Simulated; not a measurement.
SrHfO3 (cubic perovskite)

```xyz
5
Lattice="4.1181 0.0000 0.0000 0.0000 4.1181 0.0000 0.0000 0.0000 4.1181" Properties=species:S:1:pos:R:3 pbc="T T T"
Sr     2.0590     2.0590     2.0590
Hf     0.0000     0.0000     0.0000
O      0.0000     2.0590     0.0000
O      2.0590     0.0000     0.0000
O      0.0000     0.0000     2.0590
```

The slice is a {110} plane (indices of the conventional cell) through the point (0.000, 0.000, 0.000) (fractional), spanned by u = [100] and v = [011] in vectors of this cell: u (4.12 Å) and v (5.82 Å, at 90° to u). It covers one period; positions are fractions (u, v).

Calculation: r2SCAN (plane waves to 500 eV, PAW, scalar-relativistic). k mesh 8×8×8. Inside the PAW spheres the values are not all-electron values, and peaks at nuclei hang on which shells count as valence. Spin-orbit coupling is left out, though Hf is heavy. SrHfO3 is run without spin polarisation. SrHfO3 was relaxed with its symmetry unable to fall.

Question: What is the valence density on the shortest Hf–O line in this plane (2.06 Å), at its minimum between the atoms?

Answer: 0.76 e/Å³.

Question: What is the ELF at the density minimum of the shortest Hf–O line in this plane (2.06 Å)?

Answer: 0.2.

Question: Predict the map of the valence electron density on the slice.

Answer: 
```
|@@@@%%##++====++**######**++====++##%%@@|
|%%%%##**++====++****##****++====++**##%%|
|####**++==----==++++++++++==----==++**##|
|++++++==--::::----======----::::--==++++|
|==----::::::::::::------::::::::::::----|
|::::::::........::::::::::........::::::|
|::::::..............................::::|
|::..............::::::::::..............|
|............::::----==----::::..........|
|..........::--====++++++====--::........|
|      ....::==++++******++++==::....    |
|      ..::--==++**********++==--::..    |
|      ..::--++******++******++--::..    |
|      ..::==++****++++++****++==::..    |
|      ..::--++******++******++--::..    |
|      ..::--==++**********++==--::..    |
|      ....::==++++******++++==::....    |
|..........::--====++++++====--::........|
|............::::----==----::::..........|
|::..............::::::::::..............|
|::::::..............................::::|
|::::::::........::::::::::........::::::|
|==----::::::::::::------::::::::::::----|
|++++++==--::::----======----::::--==++++|
|####**++==----==++++++++++==----==++**##|
|%%%%##**++====++****##****++====++**##%%|
|@@@@%%##++====++**######**++====++##%%@@|
|@@@@%%##**====**##########**====**##%%@@|
```
Scale: ten equal steps from -1.60 (start of ' ') to 1.55 (end of '@'), in the order ' .:-=+*#%@'. Values: log₁₀ of the valence density in e/Å³. The map has 20 points along u (two characters each, u = 0 at the left) and 28 along v (v = 0 in the bottom row). The scale is logarithmic, as a density can span decades between atoms and voids.
